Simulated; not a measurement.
Interlayer sliding in a free bilayer taken from bulk BN (h-BN type, space group P6_3/mmc): the upper half of the atoms below is shifted in the plane.

```yaml
crystal:
  lattice:
    - [2.50580, 0.00000, 0.00000]
    - [1.25290, 2.17009, 0.00000]
    - [0.00000, 0.00000, 18.30810]
  atoms:
    - { symbol: B, position: [0.66667, 0.66667, 0.40818] }
    - { symbol: N, position: [0.33333, 0.33333, 0.40809] }
    - { symbol: B, position: [0.33333, 0.33333, 0.59182] }
    - { symbol: N, position: [0.66667, 0.66667, 0.59191] }
```

In-plane vectors a = (2.506, 0.000) Å, b = (1.253, 2.170) Å, area 5.44 Å². The shift is s times the vector a (length 2.506 Å), so s = 1 restores the start. Atoms relax along the normal only. γ = [E(shift) − E(0)] / area.

Method: PBE-D3(BJ) (plane waves to 420 eV, PAW, scalar-relativistic). k mesh 15×15×1 (Γ-centred), Fermi-Dirac smearing 0.05 eV. Energies are extrapolated to zero smearing. BN was relaxed with its symmetry unable to fall. The PAW data are the program's earlier set. γ is measured from zero shift.

| s | γ (mJ/m²) |
|---|---|
| 0.000 | 0.0 |
| 0.083 | 2.6 |
| 0.167 | 9.0 |
| 0.250 | withheld |
| 0.333 | 24.7 |
| 0.417 | 30.1 |
| 0.500 | 31.5 |
| 0.583 | 30.1 |
| 0.667 | 24.7 |
| 0.750 | withheld |
| 0.833 | 9.0 |
| 0.917 | 2.6 |

Q: Fit a Fourier form (three harmonics of 1 − cos and sin) to the given rows and predict γ at s = 0.750.

A: Least squares on the 10 given rows: γ = (15.83)·[1 − cos(2πs)] + (0.69)·[1 − cos(4πs)], in mJ/m²; root-mean-square residual 0.13 mJ/m². At 0.750 the fit gives 17.2 mJ/m²; the calculation gives 17.3 mJ/m², so the interpolation is off by -0.1 (-0.6 %). 

(The slope of γ gives the shear force per area between the displaced halves; near zero shift its curvature is an elastic stiffness.)
